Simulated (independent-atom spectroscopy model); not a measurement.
Simulated characterisation of RbVBr₃

Density 4.186 g/cm³ (from a cell in the Crystallography Open Database); formula mass 376 g/mol; mass fractions Rb 22.7 %, V 13.5 %, Br 63.7 %.

**Photon attenuation.** Computed as the mass-weighted sum of elemental attenuation coefficients from the Elam tables.

```tsv
hν (keV)	μ/ρ (cm²/g)	half-value layer (mm)	photo (%)	coherent (%)	incoherent (%)
2.58	1691	0.000979	99.7	0.3	0.0
6.14	226.9	0.00730	98.8	1.2	0.0
8.048	109.8	0.0151	98.0	2.0	0.1
10.1	59.26	0.0279	97.0	2.9	0.1
20	49.54	0.0334	98.3	1.5	0.2
140.5	0.3157	5.25	54.6	9.5	35.9
150	0.2800	5.91	50.6	9.5	39.9
356	0.1029	16.1	11.0	5.0	84.0
511	0.08199	20.2	5.3	3.1	91.7
661.7	0.07115	23.3	3.2	2.1	94.7
```

**Photoelectron survey.** Simulated without chemical shifts from Dirac-Slater cross sections, dipole angular factors and TPP-2M paths; analyser transmission is flat. The TPP-2M gap parameter is set to 0, which shortens the paths if the solid is an insulator. At this photon energy non-dipole terms are ignored and TPP-2M is extrapolated. Listed are full shells bound by more than 14 eV, with kinetic energy above 150 eV and area above 1 % of the strongest (a doublet is listed only if both partners pass the cuts on binding and kinetic energy, and then whole if its stronger partner passes 1 %); Auger lines and the 2s levels of N, O and F are left out, and shallow levels are bands in real solids.

Conditions: photon energy 2984.3 eV, 90° between source and analyser.

```tsv
binding energy (eV)	assignment	relative intensity
27.0	Br 4s	1.8
37.2	V 3p	1.4
66.3	V 3s	1.5
69.0	Br 3d5/2	4.4
70.0	Br 3d3/2	3.0
112.0	Rb 3d5/2	2.3
113.0	Rb 3d3/2	1.6
182.0	Br 3p3/2	20.1
189.0	Br 3p1/2	10.7
239.1	Rb 3p3/2	8.4
248.7	Rb 3p1/2	4.5
257.0	Br 3s	14.6
326.7	Rb 3s	5.6
512.1	V 2p3/2	7.2
519.8	V 2p1/2	3.7
626.7	V 2s	9.2
1550.0	Br 2p3/2	100.0
1596.0	Br 2p1/2	51.5
1782.0	Br 2s	43.0
1804.0	Rb 2p3/2	35.9
1864.0	Rb 2p1/2	18.2
2065.0	Rb 2s	12.9
```

**Electron-excited X-ray lines.** Simulated for a thin foil from relativistic binary-encounter-Bethe cross sections with tabulated yields, Coster-Kronig feeding and branching; no absorption or detector response. Only a fixed set of main lines is modelled (Kα, Kβ; from Sc Lℓ, Lη, Lα, Lβ1-4,6,15, Lγ1-3; from Gd Mα and Mβ, which are rough), and Siegbahn partners within 80 eV are merged at their weighted mean. Lines under 0.5 % are left out.

Conditions: 120 keV beam, spectrum up to 20 keV.

```
energy (keV)  assignment  relative intensity
       0.446        V Lℓ                 3.2
       0.454        V Lη                 1.1
       0.511     V Lα1,2                12.8
       0.518       V Lβ1                 4.5
       0.590     V Lβ3,4                 1.1
       1.293       Br Lℓ                 4.3
       1.339       Br Lη                 1.6
       1.481    Br Lα1,2               100.0
       1.482       Rb Lℓ                 1.4
       1.523      Br Lβ6                0.50
       1.526      Br Lβ1                43.0
       1.542       Rb Lη                0.51
       1.598    Br Lβ3,4                 5.8
       1.694    Rb Lα1,2                33.7
       1.752      Rb Lβ1                14.4
       1.823    Rb Lβ3,4                 2.0
       4.950     V Kα1,2                31.9
       5.427     V Kβ1,3                 4.2
      11.908    Br Kα1,2                61.7
      13.290    Br Kβ1,3                 9.4
      13.375    Rb Kα1,2                18.1
      13.469      Br Kβ2                0.71
      14.958    Rb Kβ1,3                 2.8
```

**X-ray fluorescence.** Simulated primary fluorescence of a thick homogeneous sample (Sherman equation, xraylib cascade cross sections); no secondary enhancement or detector response. Only a fixed set of main lines is modelled (Kα, Kβ; from Sc Lℓ, Lη, Lα, Lβ1-4,6,15, Lγ1-3; from Gd Mα and Mβ, which are rough), and Siegbahn partners within 80 eV are merged at their weighted mean. Lines under 1 keV or 0.3 % are left out.

Conditions: 59.54 keV photons, incidence 45°, take-off 45° from the surface.

| energy (keV) | assignment | relative intensity | depth (μm) |
| --- | --- | --- | --- |
| 4.950 | V Kα1,2 | 0.32 | 5.4 |
| 11.908 | Br Kα1,2 | 100.0 | 42 |
| 13.290 | Br Kβ1,3 | 20.2 | 55 |
| 13.375 | Rb Kα1,2 | 59.3 | 56 |
| 13.469 | Br Kβ2 | 1.6 | 57 |
| 14.958 | Rb Kβ1,3 | 3.3 | 20 |
| 15.185 | Rb Kβ2 | 0.39 | 21 |

The depth is the 1/e sampling depth of each line in this geometry.
